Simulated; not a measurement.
Ca:
```cif
data_Ca2
_chemical_formula_sum 'Ca2'
_space_group_name_H-M_alt 'Im-3m'
_space_group_IT_number 229
_space_group_name_Hall '-I 4 2 3'
_cell_length_a 4.42489
_cell_length_b 4.42489
_cell_length_c 4.42489
_cell_angle_alpha 90.000
_cell_angle_beta 90.000
_cell_angle_gamma 90.000
loop_
_atom_site_label
_atom_site_type_symbol
_atom_site_symmetry_multiplicity
_atom_site_Wyckoff_symbol
_atom_site_fract_x
_atom_site_fract_y
_atom_site_fract_z
_atom_site_occupancy
Ca1 Ca 2 a 0.00000 0.00000 0.00000 1
```
(The calculation used a cell of 1 atom; values per cell refer to that cell.)

Relaxed with DFT-r²SCAN with PAW potentials. Indices refer to the conventional cell of Im-3m, a = b = c = 4.425 Å, α = β = γ = 90.00°.

**Question.** Simulate the powder diffraction pattern (Cu Kα, λ = 1.54184 Å; lines above 1 %) up to 2θ = 90°.

**Answer.** Simulated powder pattern, Cu Kα, λ = 1.54184 Å (kinematic, ideal powder, no thermal factors, no anomalous dispersion; the 30 strongest lines at most, above 1 %, up to 2θ = 90°):

| 2θ (°) | d (Å) | I/Imax (%) | hkl |
|---|---|---|---|
| 28.53 | 3.129 | 100 | (110) |
| 40.78 | 2.212 | 18 | (200) |
| 50.52 | 1.806 | 36 | (211) |
| 59.05 | 1.564 | 11 | (220) |
| 66.86 | 1.399 | 14 | (310) |
| 74.25 | 1.277 | 3.3 | (222) |
| 81.37 | 1.183 | 15 | (321) |
| 88.36 | 1.106 | 1.6 | (400) |

This is a known high-temperature phase of the composition, computed here at zero pressure and temperature. The r²SCAN relaxation kept the symmetry of its start; its stability against distortions is not shown here.

Potentials: the later of the program's two PAW sets.
